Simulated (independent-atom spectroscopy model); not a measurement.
Calculated core-loss signals from Born partial cross sections, each subshell integrated from its own tabulated edge; fine structure, white lines and giant resonances are missing. Listed are K, p, d and f edges from 35 to 3200 eV; where a pair is split by more than 0.35 of the window only the lower edge is given, and overlap of windows is ignored. Conditions: 100 keV beam, collection semi-angle 10 mrad, window 200 eV.

Q: Every element of the compound shows at least one peak. Which elements are present, and in what ratio?

```
edge (eV)  relative intensity
       99               100.0
      399                 5.2
     1839               0.051
```

In this model the signal per atom, relative to the largest, is 1.00 for the peak at 99, 0.104 for the peak at 399.

A: ScSi₂. Assignments: 99 Si L2,3, 399 Sc L2,3, 1839 Si K. Intensity over signal per atom gives Si 100.0/1.00 ≈ 100, Sc 5.2/0.104 ≈ 50, in the ratio 2 : 1.
